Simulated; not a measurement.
# Two-dimensional NiH$_{2}$Si$_{2}$, first-principles data

NiH₂Si₂:
```yaml
crystal:
  lattice:
    - [3.93036, 0.00000, 0.00000]
    - [-1.96518, 3.40380, 0.00000]
    - [0.00000, 0.00000, 34.00000]
  atoms:
    - { symbol: H, position: [0.33333, 0.66667, 0.44240] }
    - { symbol: Si, position: [0.33333, 0.66667, 0.48643] }
    - { symbol: Ni, position: [0.00000, 0.00000, 0.50000] }
    - { symbol: Si, position: [0.66667, 0.33333, 0.51357] }
    - { symbol: H, position: [0.66667, 0.33333, 0.55760] }
```
The layer is periodic in x and y and isolated along z.

Method: plane-wave PAW r²SCAN+D4. Lattice and atoms are relaxed at this level; other levels are named.

### Structure

| Property | Result |
|---|---|
| In-plane lattice | a = 3.930 Å |
| Distance between the outermost nuclei | 3.92 Å |

### Electronic structure

| Item | Value |
|---|---|
| Band gap | 0.16 eV (nearly direct: the direct gap is 0.17 eV) |
| Valence-band maximum | at Γ |
| Conduction-band minimum | on the Γ–M line, 7 % of the way from Γ |
| Ionisation potential (Kohn–Sham) | 3.46 eV |
| Electron affinity (Kohn–Sham) | 3.30 eV |
| Electron effective mass, in the valley on the Γ–M line, 7 % of the way from Γ | 0.47 along x, 0.30 along y (mₑ), for the valley at fractional k = (-0.034, 0, 0); its principal axes lie along and across Γ–M, turned from x and y, so these are not the principal masses |
| Hole effective mass, in the valley at Γ | band 1: 0.092 mₑ; band 2: 0.068 mₑ |
| HSE06 gap on the r²SCAN+D4 cell | 0.29 eV |
| HSE06 ionisation potential | 3.31 eV |

### Charges

| Item | Value |
|---|---|
| Bader charges | H -0.63, Si +0.90, Ni -0.54 e |

Space group P-3m1 (H-capped MSi2 (111) trilayer-type). The layer was typed in or built on a layer type; whether it exists free-standing was not checked. The cell was relaxed with r²SCAN+D4 under the symmetry of its start; whether a distortion lowers the energy is not shown. The workflow began spin-polarised and lost its moments. The cell computed holds one magnetic atom, so no antiferromagnetic order was within reach.

Potentials: the later of the program's two PAW sets.
